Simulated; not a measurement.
Task: AlPd (CsCl type, Pm-3m) is relaxed with PBE in a plane-wave PAW code. What lattice parameters of the conventional cell result?

Result: a = 3.076 Å.

The start of the workflow was typed in or built on a structure type; the Crystallography Open Database copy checked does not list it. Whether it is the stable phase at ambient conditions was not checked. Symmetry was held in the PBE relaxation; its stability against distortions is not shown here. The run is not spin-polarised.

Potentials: the later of the program's two PAW sets.
